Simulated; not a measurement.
Energy over volume and axial ratio for LiHfSe2 (space group P-3m1)

LiHfSe2 (space group P-3m1)

```yaml
crystal:
  lattice:
    - [3.65605, 0.00000, 0.00000]
    - [-1.82803, 3.16623, 0.00000]
    - [0.00000, 0.00000, 6.58829]
  atoms:
    - { symbol: Li, position: [0.00000, 0.00000, 0.50000] }
    - { symbol: Hf, position: [0.00000, 0.00000, 0.00000] }
    - { symbol: Se, position: [0.33333, 0.66667, 0.25109] }
    - { symbol: Se, position: [0.66667, 0.33333, 0.74891] }
```

The relaxed cell is deformed in two ways at once: its volume V is scaled, and at that volume it is stretched along z (the c axis of the conventional cell) so that c/a changes. Fractional atomic positions are held.

Level of theory: PBEsol (plane waves to 420 eV, PAW, scalar-relativistic). k mesh 15×15×7 (Γ-centred), Fermi-Dirac smearing 0.05 eV. E stands for the smeared free energy. Compression counts positive. As the atoms are clamped, bonds stretch with the cell, which overstates energies and stresses. With partly filled bands, the response to shear is sensitive to the k mesh, so small differences along c/a are uncertain. LiHfSe2 is run without spin polarisation. LiHfSe2 was relaxed with its symmetry unable to fall. Spin-orbit coupling is left out, though Hf is heavy. This structure of LiHfSe2 comes from the Materials Project and wasn't matched to a measured cell, so whether it has been observed is unchecked. The zero of ΔE is the relaxed starting cell.

ΔE (meV/atom), with V/V₀ across and (c/a)/(c/a)₀ down:

```csv
(c/a)/(c/a)₀ \ V/V₀,0.920,0.947,0.973,1.000,1.027,1.053,1.080
0.960,47,24,11,6,8,18,33
0.973,43,20,7,2,6,15,30
0.987,40,18,5,1,4,14,29
1.000,39,16,4,0,4,14,29
1.013,39,16,4,1,4,15,31
1.027,39,18,6,2,7,17,33
1.040,42,20,8,5,10,21,37
```

σzz (GPa), with V/V₀ across and (c/a)/(c/a)₀ down:

```csv
(c/a)/(c/a)₀ \ V/V₀,0.920,0.947,0.973,1.000,1.027,1.053,1.080
0.960,12.3,8.6,5.4,2.6,0.2,-2.0,-3.8
0.973,11.3,7.7,4.5,1.7,-0.7,-2.8,-4.7
0.987,10.4,6.8,3.6,0.9,-1.5,-3.6,-5.5
1.000,9.4,5.8,2.7,0.0,-2.4,-4.4,-6.3
1.013,8.5,4.9,1.8,-0.9,-3.2,-5.2,-7.0
1.027,7.5,4.0,0.9,-1.7,-4.0,-6.0,-7.8
1.040,6.5,3.1,0.0,-2.6,-4.9,-6.8,-8.6
```

Summary:

The modulus against c/a change at fixed volume, (3/4V)·∂²E/∂(ln c/a)² (fit, atoms clamped) is 43 GPa, an upper bound as the atoms could relax. Lowest place on the grid: V/V₀ = 1.000, (c/a)/(c/a)₀ = 1.000 (0 meV/atom). Highest place on the grid: V/V₀ = 0.920, (c/a)/(c/a)₀ = 0.960 (47 meV/atom).

(A scan under strain: stresses follow from slopes of the energy per volume, elastic moduli from its curvatures.)
